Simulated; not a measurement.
A starting guess for Mo$_{3}$Ir:

```
CELL_PARAMETERS angstrom
      3.89813     0.00000     0.00000
      0.00000     3.89813     0.00000
      0.00000     0.00000     3.89813
ATOMIC_POSITIONS crystal
  Mo 0.00000 0.50000 0.50000
  Mo 0.50000 0.50000 0.00000
  Mo 0.50000 0.00000 0.50000
  Ir 0.00000 0.00000 0.00000
```

Task: What pressure does the unnamed program at the PBEsol level (PAW) find here?

Result: 3.9 GPa.

Task: Cell and atoms are relaxed under the start's symmetry. What changes?

Result: The volume grows by 1.3 % and the energy changes by -2 meV/atom; space group Pm-3m. Structure at the end of this first relaxation, on a coarse k-mesh:
```
CELL_PARAMETERS angstrom
      3.91452     0.00000     0.00000
      0.00000     3.91452     0.00000
      0.00000     0.00000     3.91452
ATOMIC_POSITIONS crystal
  Mo 0.00000 0.50000 0.50000
  Mo 0.50000 0.50000 0.00000
  Mo 0.50000 0.00000 0.50000
  Ir 0.00000 0.00000 0.00000
```

The cell is a constructed one: a structure type filled with these elements; neither database checked (COD, Materials Project) lists it. Whether it is the stable phase at ambient conditions was not checked. Symmetry was held in the PBEsol relaxation; its stability against distortions is not shown here. The run is not spin-polarised. Spin–orbit coupling is left out wherever it is not named.

Potentials: the earlier of the program's two PAW sets. The files were generated under PBE; for other functionals the program regenerates the frozen cores, and for LDA and PBEsol the local potential too.
